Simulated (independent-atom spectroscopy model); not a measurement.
Model calculation of the angle-resolved photoelectron peak ratio of a uniform film on a substrate, with effective attenuation lengths from TPP-2M inelastic mean free paths (nominal band gaps) corrected for elastic scattering by the single-scattering albedo, Dirac-Hartree-Slater cross sections, magic-angle geometry in the dipole approximation. Angles are from the surface normal. Film WS₂ (7.44 g/cm³) on SrTiO₃ (5.12 g/cm³), photon energy 1486.7 eV, peaks W 4d5/2 (film) and O 1s (substrate).

Attenuation lengths: 1.79 nm for the film peak in the film, 1.45 nm for the substrate peak in the film and 1.58 nm in the substrate.

Question: The model is R = R∞·[1 − exp(−d/(L_f cos θ))]/exp(−d/(L_s cos θ)), with L_f and L_s the lengths of the film and substrate peaks in the film, and R∞ = 1.343 the ratio of the two bulk signals. How thick is the film?

```
emission angle (°)  film/substrate ratio
                 0                  11.0
                10                  11.5
                20                  13.0
                30                  16.4
                40                  23.9
                45                  31.2
                50                  43.8
                55                  68.4
```

Answer: d = 3.3 nm. At normal emission 1 − exp(−d/L_f) = 0.841 and exp(−d/L_s) = 0.102, which gives R ≈ 11.0.
